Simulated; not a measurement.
C as a free-standing sheet: computed properties

C:
```xyz
4
Lattice="3.4294 0.0000 0.0000 0.0000 3.4294 0.0000 0.0000 0.0000 26.0000" Properties=species:S:1:pos:R:3 pbc="T T F"
C      2.7472     1.7147    13.0000
C      0.6823     1.7147    13.0000
C      1.7147     2.7472    13.0000
C      1.7147     0.6823    13.0000
```
The layer is periodic in x and y and isolated along z.

Method: plane-wave PAW r²SCAN+D4. Lattice and atoms are relaxed at this level; other levels are named.

**Structure**

```
Item                                        Result
-------------------------------------  -----------
In-plane lattice                       a = 3.429 Å
Distance between the outermost nuclei       0.00 Å
```

**Electronic structure**

```
Item                     Value
--------------------  --------
Electronic character  metallic
Work function          4.79 eV
```

Space group P4/mmm. The layer is a hypothetical carbon net of four- and eight-membered rings, not graphene; whether it exists free-standing was not checked. It is flat by the symmetry kept. The r²SCAN+D4 relaxation kept the symmetry of its start; whether a distortion lowers the energy is not shown.

Potentials: the later of the program's two PAW sets.
